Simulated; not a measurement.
Starting cell, Cu3N (ReO3 type, space group Pm-3m):

```yaml
crystal:
  lattice:
    - [3.82697, 0.00000, 0.00000]
    - [0.00000, 3.82697, 0.00000]
    - [0.00000, 0.00000, 3.82697]
  atoms:
    - { symbol: N, position: [0.00000, 0.00000, 0.00000] }
    - { symbol: Cu, position: [0.50000, 0.00000, 0.00000] }
    - { symbol: Cu, position: [0.00000, 0.00000, 0.50000] }
    - { symbol: Cu, position: [0.00000, 0.50000, 0.00000] }
```

In this cell atom 4 (Cu, nearest neighbour N at 1.913 Å; its periodic images, 3.8 Å or more away, move with it) is moved by s along Cartesian [111], unit vector (0.577, 0.577, 0.577); all other atoms and the cell stay fixed.

Method: PBE (plane waves to 420 eV, PAW, scalar-relativistic). k mesh 7×7×7 (Γ-centred), Fermi-Dirac smearing 0.05 eV. Energies are smeared free energies. Cu3N is run without spin polarisation. Cu3N was relaxed with its symmetry unable to fall. The zero of ΔE is the undisplaced structure.

| s (Å) | ΔE (meV/cell) |
|---|---|
| -0.380 | 574 |
| -0.304 | withheld |
| -0.228 | 203 |
| -0.152 | 90 |
| -0.076 | 22 |
| 0.000 | 0 |
| 0.076 | 22 |
| 0.152 | 90 |
| 0.228 | 203 |
| 0.304 | withheld |
| 0.380 | 574 |

Question: Fit an even polynomial form (powers 2, 4) to the given rows and predict ΔE at s = -0.304.

Answer: Least squares on the 9 given rows: ΔE = (3868)·s² + (741.2)·s⁴, in meV/cell with s in Å; root-mean-square residual 0.2 meV/cell. At -0.304 the fit gives 364 meV/cell; the calculation gives 364 meV/cell, the same to the digits shown. The quadratic term alone would give 357 meV/cell.

(For displaced atoms, the force is minus the slope of the energy, and its curvature is a force constant, which sets phonon frequencies.)
